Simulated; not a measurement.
In DFT-PBE with PAW potentials, VS2 in the hexagonal phase (P6_3/mmc; V on 2c, S on 4f) relaxes to a = 3.180 Å, c = 13.796 Å. V has 6 nearest neighbours from 2.36 Å (trigonal prismatic); S has 3 nearest neighbours from 2.36 Å (trigonal pyramidal). Its formation energy from the elements is -0.89 eV/atom, with no fitted shifts.

Electronic character: metallic (no gap). The magnetic state found is ferromagnetic. The net moment is 0.31 μB per atom.

The workflow started from a Materials Project entry (that database holds measured and hypothetical structures alike); the Crystallography Open Database copy checked does not list it. Whether it is the stable phase at ambient conditions was not checked. Symmetry was held in the PBE relaxation; its stability against distortions is not shown here. The final state is ferromagnetic, chosen from 5 collinear starts compared on coarse meshes (ties went to the first, and starts can fall back to one state), not a proven ground state. No Hubbard U is applied. A crystal of weakly bound layers computed without a dispersion correction: the cell and the soft elastic constants depend strongly on that. The compound may be a true metal, but semilocal functionals without U, or a wrong spin order, can also close a gap. The references are the lowest solids computed at this level, not always the standard phases.

Potentials: the later of the program's two PAW sets.
